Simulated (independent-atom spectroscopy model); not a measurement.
## X-ray reflectivity of WSe₂ / TiSi₂ / Si

Model calculation of the specular X-ray reflectivity by Parratt recursion with Névot-Croce roughness and Henke factors; no beam divergence or background; θ is the grazing angle of incidence, not 2θ. Photon energy 10000 eV; layers from the top.

| layer | density (g/cm³) | thickness (nm) | roughness of its top (nm) |
| --- | --- | --- | --- |
| WSe₂ | 8.04 | 4.21 | 0.57 |
| TiSi₂ | 3.7 | 7.34 | 0.8 |
| Si | 2.33 | substrate | 0.74 |

(θ (°), log₁₀ R): (0.100, -0.02), (0.150, -0.03), (0.200, -0.14), (0.250, -0.37), (0.300, -0.75), (0.350, -1.18), (0.400, -1.43), (0.450, -1.55), (0.500, -1.70), (0.550, -1.94), (0.600, -2.27), (0.650, -2.65), (0.700, -2.95), (0.750, -3.10), (0.800, -3.23), (0.850, -3.48), (0.900, -3.83), (0.950, -4.04), (1.000, -3.95), (1.050, -3.86), (1.100, -3.88), (1.150, -4.01), (1.200, -4.19), (1.250, -4.34), (1.300, -4.43), (1.350, -4.49), (1.400, -4.60), (1.450, -4.78), (1.500, -5.03), (1.550, -5.26), (1.600, -5.40), (1.650, -5.47), (1.700, -5.56), (1.750, -5.70), (1.800, -5.86), (1.850, -6.01), (1.900, -6.09), (1.950, -6.15), (2.000, -6.24), (2.050, -6.37)

The reflectivity stays below one half from 0.25° on. Away from its ends the grid shows 1 minimum deeper than 0.02 in log₁₀ R, and log₁₀ R is -6.4 at 2.05°.
